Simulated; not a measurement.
W$_{2}$CH$_{2}$O$_{2}$:
```yaml
crystal:
  lattice:
    - [2.97239, 0.00000, 0.00000]
    - [-1.48620, 2.57417, 0.00000]
    - [0.00000, 0.00000, 41.00000]
  atoms:
    - { symbol: H, position: [0.00000, 0.00000, 0.40976] }
    - { symbol: O, position: [0.00000, 0.00000, 0.43384] }
    - { symbol: W, position: [0.66667, 0.33333, 0.46917] }
    - { symbol: C, position: [0.00000, 0.00000, 0.50000] }
    - { symbol: W, position: [0.33333, 0.66667, 0.53083] }
    - { symbol: O, position: [0.00000, 0.00000, 0.56616] }
    - { symbol: H, position: [0.00000, 0.00000, 0.59024] }
```
Free-standing layer in the xy plane with vacuum along z and no interaction between images.

Relaxed with PBE.

Q: All from plane-wave PAW PBE, unless another level is named. Give the electronic character.

A: metallic.

Q: What about the work function?

A: 2.53 eV.

Q: Next, the gap with spin–orbit coupling?

A: none.

Space group P-3m1 (M2XT2 MXene (hcp sites)-type). The layer was typed in or built on a layer type; whether it exists free-standing was not checked. The cell was relaxed with PBE under the symmetry of its start; whether a distortion lowers the energy is not shown. No spin polarisation was allowed. No Hubbard U is applied. Spin–orbit coupling is left out wherever it is not named.

Potentials: the later of the program's two PAW sets.
